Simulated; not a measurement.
# What settings do to one calculation: Si started on a P site in zincblende AlP, 16 atoms, charge 0

unnamed code (PAW, plane waves), atoms fixed. The base input:

```yaml
crystal:
  lattice:
    - [0.000000, 5.470000, 5.470000]
    - [5.470000, 0.000000, 5.470000]
    - [5.470000, 5.470000, 0.000000]
  atoms:
    - { symbol: Al, position: [0.003661, 0.006610, 0.988668] }
    - { symbol: Al, position: [0.503938, 0.495983, 0.491478], spin: 0.2 }
    - { symbol: Al, position: [0.999820, 0.999519, 0.491652] }
    - { symbol: Al, position: [0.491376, 0.511390, 0.989550], spin: 0.2 }
    - { symbol: Al, position: [0.004456, 0.503185, 0.999731] }
    - { symbol: Al, position: [0.499253, 0.003085, 0.497316], spin: 0.2 }
    - { symbol: Al, position: [0.506612, 0.996261, 0.996056] }
    - { symbol: Al, position: [0.992211, 0.499458, 0.502076], spin: 0.2 }
    - { symbol: P, position: [0.124516, 0.126328, 0.122272] }
    - { symbol: P, position: [0.124655, 0.121886, 0.627557] }
    - { symbol: P, position: [0.629234, 0.619887, 0.131292] }
    - { symbol: P, position: [0.133686, 0.620415, 0.125971] }
    - { symbol: P, position: [0.637943, 0.124549, 0.613943] }
    - { symbol: P, position: [0.624520, 0.126897, 0.117378] }
    - { symbol: P, position: [0.135463, 0.613502, 0.626544] }
    - { symbol: Si, position: [0.627008, 0.625307, 0.627026], spin: 0.2 }
kpoints:
  mp_grid: { grid: [2, 2, 2], shift: [0.5, 0.5, 0.5] }
hamiltonian:
  xc: pbesol
magnetization:
  spin_polarized: true
scf:
  occupations: { method: fermi_dirac, width: 0.01 }
output:
  forces: true
  eigenvalues: true
  stress: true
  populations: true
```

Command:

```sh
dft run in.yaml --threads 7 --pin off --max-ram 13300MiB --runs-dir r --events-out ev --progress --plain
```

It converged in 14 iterations and 4.4 s of wall time on 7 threads of a Neoverse-V2 processor, on a host shared with other runs; peak host memory 1 GiB; largest force component 1.93 eV/Å, pressure 1.77 GPa. The cutoff was the default, 420 eV. The base isn't a converged reference: it has few k points, and its atoms are unrelaxed. Each run below changes the keys shown and caps the iterations.

```tsv
run	changed	ending	iterations	free energy less the base (meV per atom)	rms change of forces (eV/Å)	change of pressure (GPa)	wall time (s, shared host)
1	ecutwfc 180 eV, max_iter 50, k points the single k point (½, ½, ½), total_charge -2	converged	18	other zero	0.579	0.97	0.8 CPU
2	ecutwfc 120 eV, occupations gaussian, max_iter 80	converged	14	1735.6	0.101	4.91	0.9 CPU
3	initial_magnetization 1, max_iter 50	converged	18	0.0	0.000	0.00	4.7 CPU
4	width 0.5 eV, max_iter 50, total_charge 2	converged	14	other zero	0.287	3.34	4.4 CPU
5	xc_grid 2 (2 is the default), ecutrho_ratio 8, max_iter 90	converged	14	0.0	0.000	0.00	5.1 CPU
6	dispersion d3bjatm, mixing algorithm linear, max_iter 80, total_charge 2	refused	–	–	–	–	–
7	ecutrho_ratio 1, max_iter 90	converged	14	1.4	0.002	0.11	3.9 CPU
8	max_iter 6, accuracy low, dr2_threshold 0.001	not converged	–	–	–	–	–
```

«Other zero»: another functional, charge or dispersion term moves the zero of energy, so the difference says nothing of accuracy.

**Question.** Which changes leave the result alone, and which of the same physical model moves the forces most?

**Answer.** The forces move by under 0.002 eV/Å in runs 3, 5. Run 2 (ecutwfc 120 eV, occupations gaussian, max_iter 80) moves them most among the runs with the same functional, charge and dispersion term, by 0.101 eV/Å.

**Question.** Why did some runs give no result?

**Answer.** - run 6: YAML parse error: error: line 34 column 24: unknown variant `linear`, expected one of auto, anderson, broyden, msr1
- run 8: did not converge after 6 iterations: delta_e = 3.83e-3 (threshold 1.00e-3), under the density mixer `msr1`, which `scf.mixing.algorithm: auto` chose by the deck's other keys (type `scf.mixing.algorithm: msr1` to keep it);
